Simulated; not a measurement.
A starting guess for ScAg3:

```xyz
4
Lattice="4.1987 0.0000 0.0000 0.0000 4.1987 0.0000 0.0000 0.0000 4.1987" Properties=species:S:1:pos:R:3 pbc="T T T"
Ag     0.0000     2.0993     2.0993
Ag     2.0993     2.0993     0.0000
Ag     2.0993     0.0000     2.0993
Sc     0.0000     0.0000     0.0000
```

Task: What pressure does r²SCAN in a plane-wave PAW code find here?

Result: 0.4 GPa.

Task: Cell and atoms are relaxed under the start's symmetry. What changes?

Result: The volume grows by 0.4 % and the energy changes by 0 meV/atom; space group Pm-3m. Structure at the end of this first relaxation, on a coarse k-mesh:
```xyz
4
Lattice="4.2048 0.0000 0.0000 0.0000 4.2048 0.0000 0.0000 0.0000 4.2048" Properties=species:S:1:pos:R:3 pbc="T T T"
Ag     0.0000     2.1024     2.1024
Ag     2.1024     2.1024     0.0000
Ag     2.1024     0.0000     2.1024
Sc     0.0000     0.0000     0.0000
```

The start of the workflow was typed in or built on a structure type; neither database checked (COD, Materials Project) lists it. Its standing as an ambient phase is unchecked. Symmetry was held in the r²SCAN relaxation; its stability against distortions is not shown here. The run is not spin-polarised.

Potentials: the later of the program's two PAW sets.
